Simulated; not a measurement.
A run. Input:

Input:
```yaml
crystal:
  lattice:
    - [-1.9611878132, 1.9611878132, 5.0426932971]
    - [1.9611878132, -1.9611878132, 5.0426932971]
    - [1.9611878132, 1.9611878132, -5.0426932971]
  atoms:
    - { symbol: Y, position: [0.0, 0.0, 0.0] }
    - { symbol: Co, position: [0.75, 0.25, 0.5] }
    - { symbol: Co, position: [0.25, 0.75, 0.5] }
    - { symbol: Ge, position: [0.6284075841, 0.6284075841, 0.0] }
    - { symbol: Ge, position: [0.3715924159, 0.3715924159, 0.0] }
kpoints:
  mp_grid: { grid: [15, 15, 15] }
  band_path:
    path:
      - [[0.0, 0.0, 0.0], [0.0, 0.0, 0.5], [0.25, 0.25, 0.25], [0.0, 0.5, 0.0], [0.0, 0.0, 0.0], [0.5, 0.5, -0.5], [0.2878140567, 0.7121859433, -0.2878140567]]  # Γ-X-P-N-Γ-M-S
      - [[-0.2878140567, 0.2878140567, 0.2878140567], [0.0, 0.0, 0.0]]  # S_0-Γ
      - [[0.0, 0.0, 0.5], [-0.0756281134, 0.0756281134, 0.5]]  # X-R
      - [[0.5, 0.5, -0.0756281134], [0.5, 0.5, -0.5]]  # G-M
    npoints: 12
hamiltonian:
  xc: r2scan
  pseudopotentials: { kind: paw }
scf:
  n_extra_bands: 10
  convergence: { dr2_threshold: 0.0000000001 }
  occupations: { method: gaussian, width: 0.05 }
checkpoint: { write: metal.run }
output:
  forces: true
  stress: true
  eigenvalues: true
  cutoff_correction: 700 eV
  dos:
    e_range: [-15.0, 12.0]
    de: 0.05
    nscf_kmesh: { grid: [22, 22, 22] }
    projected: { site_lists: { cell: [Co, Ge, Y] } }
```

Output (shortened):

```
basis.fft_grid_basis auto: the FFT boxes are laid along the combinations [[1, 0, 1], [0, 1, 1], [0, 0, 1]] of the cell's own vectors, 3.922, 3.922 and 5.755 Å …
Pseudopotential: Y, paw, valence charge 11
Pseudopotential: Co, paw, valence charge 17
Pseudopotential: Ge, paw, valence charge 14
Functional definition: r2SCAN
Crystal: 5 atoms, lattice volume = 77.582 Å³
Basis set: ecut = 500 eV, 2003 PW (Γ), FFT grids on a1+a3, a2+a3, a3, exchange–correlation on 120×120×180 points (64 copies of the dense FFT grid, shifted against one another)
Bands: 47, of which v1, the nominal top of the filled ones, is band 37 counted from 1 (36 counted from 0)
Symmetry: 16 space group operations
Space group: I4/mmm (ITA 139), of the structure as read, at distance tolerance 4.3e-5 Å
k-points: 288 of 3375
SCF iter   1: F=—  HF=-22731.281011 eV  |F-HF|=—  |Δ(HF+E_count)|=         —  Δρ=2.02e-2  dr2=2.79e-1  dr2_τ=9.02e-2  ethr=1.77e-3  ⟨swp⟩=6.0  Hψ=47165  notcnv=0  defer=86
preconditioner: auto → Kerker (q_TF=auto, 2.701 Å⁻¹)
SCF iter   2: F=—  HF=-22731.412303 eV  |F-HF|=—  |Δ(HF+E_count)|=   1.31e-1  Δρ=1.63e-2  dr2=1.26e-1  dr2_τ=1.84e-3  ethr=3.82e-4  ⟨swp⟩=2.3  Hψ=22370  notcnv=0  defer=745
SCF iter   3: F=—  HF=-22731.403066 eV  |F-HF|=—  |Δ(HF+E_count)|=   9.24e-3  Δρ=1.02e-2  dr2=8.51e-2  dr2_τ=3.26e-4  ethr=1.72e-4  ⟨swp⟩=2.0  Hψ=18198  notcnv=0  defer=745
SCF iter   4: F=—  HF=-22731.396538 eV  |F-HF|=—  |Δ(HF+E_count)|=   6.53e-3  Δρ=2.87e-3  dr2=1.00e-2  dr2_τ=4.42e-4  ethr=1.17e-4  ⟨swp⟩=2.0  Hψ=14824  notcnv=0  defer=745
SCF iter   5: F=—  HF=-22731.396155 eV  |F-HF|=—  |Δ(HF+E_count)|=   3.83e-4  Δρ=2.06e-3  dr2=2.82e-3  dr2_τ=3.92e-5  ethr=1.38e-5  ⟨swp⟩=2.2  Hψ=18807  notcnv=0  defer=724
SCF iter   6: F=—  HF=-22731.396111 eV  |F-HF|=—  |Δ(HF+E_count)|=   4.39e-5  Δρ=5.48e-4  dr2=4.05e-4  dr2_τ=6.46e-6  ethr=3.86e-6  ⟨swp⟩=2.1  Hψ=16255  notcnv=0  defer=708
SCF iter   7: F=—  HF=-22731.396115 eV  |F-HF|=—  |Δ(HF+E_count)|=   4.37e-6  Δρ=6.70e-4  dr2=3.14e-4  dr2_τ=3.71e-6  ethr=5.55e-7  ⟨swp⟩=2.1  Hψ=15969  notcnv=0  defer=707
SCF iter   8: F=—  HF=-22731.396105 eV  |F-HF|=—  |Δ(HF+E_count)|=   1.05e-5  Δρ=1.07e-4  dr2=6.80e-6  dr2_τ=9.49e-8  ethr=4.30e-7  ⟨swp⟩=1.7  Hψ=13668  notcnv=0  defer=707
SCF iter  14: F=-22731.396112 eV  HF=-22731.396112 eV  |F-HF|=1.46e-11  |Δ(HF+E_count)|=  1.09e-11  Δρ=8.90e-8  dr2=4.60e-12  dr2_τ=1.28e-12  ethr=1.00e-12  ⟨swp⟩=9.2  Hψ=47828  notcnv=0
SCF 1 converged in 14 iterations: F = -22731.396112 eV  dr2 = 4.60e-12
NSCF: frozen V_eff on 112 k-points
NSCF: frozen V_eff on 834 k-points
SCF converged after 14 iterations
Free energy (F): -22731.396112 eV
Harris-Foulkes:  -22731.396112 eV  (|F-HF|=1.46e-11)
Internal energy: -22731.393560 eV  (E = F + TS)
E sigma→0 (E₀):  -22731.394836 eV
Entropy (-TS):   -0.002552 eV (-0.510 meV/atom)
Estimated correction to a cutoff of 700 eV: -0.007584 eV
Fermi energy:    14.800775 eV
--- Per-component energies (eV) ---
  E_band       = -863.368430
  E_kinetic    = 1445.716718
  E_local      = -12365.356514  (includes V_loc(G=0)·N_el)
  E_nonlocal   = 1809.560386
  E_hartree    = 5373.994880
  E_xc         = -625.795971
  E_vxc        = -824.303935  (∫ρ·V_xc dr)
  E_paw        = -9963.176555  (= ΣΔE_a)
  E_vpaw       = -1726.674637  (= ΣTr[D̂ρ^β])
  E_aug_tail   = 0.000106  (compensation charges beyond the density's cutoff)
  E_vtau       = 49.699721  (kinetic-family band-sum trace: ∫τ·v_τ [+ j·A + Jᵃ·Aᵃ] dr)
  E_ewald      = -8403.420713
  E_core_change = -2.915897  (= ΣΔE_core)
  E_smearing   = -0.002552  (= −TS)
  E_closure    =  0.000000  (closes the sum)
  Σ components = -22731.396112   (vs F -22731.396112, Δ=0.00e0)
  [band-id]    e_kinetic+e_local+e_nonlocal+2·e_hartree+e_vxc+e_vpaw+e_augmentation_tail+e_vtau = -863.368394   (vs E_band -863.368430, Δ=3.59e-5)
--- Forces (eV/Å), atoms counted from 1 ---
  atom   1  Y      0.00000000     0.00000000     0.00000000
  atom   2  Co     0.00000000     0.00000000     0.00000000
  atom   3  Co     0.00000000     0.00000000     0.00000000
  atom   4  Ge     0.00000000     0.00000000    -0.00074992
  atom   5  Ge     0.00000000     0.00000000     0.00074992
  max |Σ_I F_I| component: 1.56e-17 eV/Å
--- Stress (GPa, compression-positive) ---
        0.011801       0.000000       0.000000
        0.000000       0.011801       0.000000
        0.000000       0.000000       0.010212
  P = ⅓ Tr σ = 0.0113 GPa (0.113 kbar)
--- Band table (eV; the first three rows and the last of 288) ---
  k-point 0: bands = ["-83.5036", "-83.4946", "-45.4483", "-45.4483", "-45.3947", "-45.3947", "-45.2416", "-45.2300", "-29.3357", "-10.1910", "-10.1445", "-10.1445", "-10.0774", "-10.0774", "-10.0717", "-10.0685", "-10.0557", "-10.0413", "-10.0374", …
  k-point 1: bands = ["-83.5034", "-83.4948", "-45.4485", "-45.4457", "-45.3973", "-45.3944", "-45.2413", "-45.2302", "-29.3349", "-10.1910", "-10.1451", "-10.1438", "-10.0777", "-10.0773", "-10.0714", "-10.0678", "-10.0572", "-10.0404", "-10.0375", …
  k-point 2: bands = ["-83.5028", "-83.4953", "-45.4493", "-45.4386", "-45.4046", "-45.3938", "-45.2406", "-45.2309", "-29.3329", "-10.1909", "-10.1466", "-10.1423", "-10.0788", "-10.0770", "-10.0705", "-10.0660", "-10.0611", "-10.0412", "-10.0354", …
  k-point 287: bands = ["-83.5035", "-83.4947", "-45.4477", "-45.4477", "-45.3953", "-45.3952", "-45.2414", "-45.2301", "-29.3350", "-10.1952", "-10.1515", "-10.1513", "-10.0780", "-10.0696", "-10.0694", "-10.0619", "-10.0475", "-10.0466", "-10.0313", …
```

Cost: very roughly 9 core-minutes on shared cores.

The first step of the workflow began from a Materials Project structure, measured or hypothetical; the Crystallography Open Database copy checked does not list it. Whether it is the stable phase at ambient conditions was not checked. The r²SCAN relaxation kept the symmetry of its start; its stability against distortions is not shown here. The run is not spin-polarised. Scalar-relativistic: spin–orbit coupling is off unless named, which matters more the heavier the elements.

Potentials: the later of the program's two PAW sets.

The program is a plane-wave DFT code.
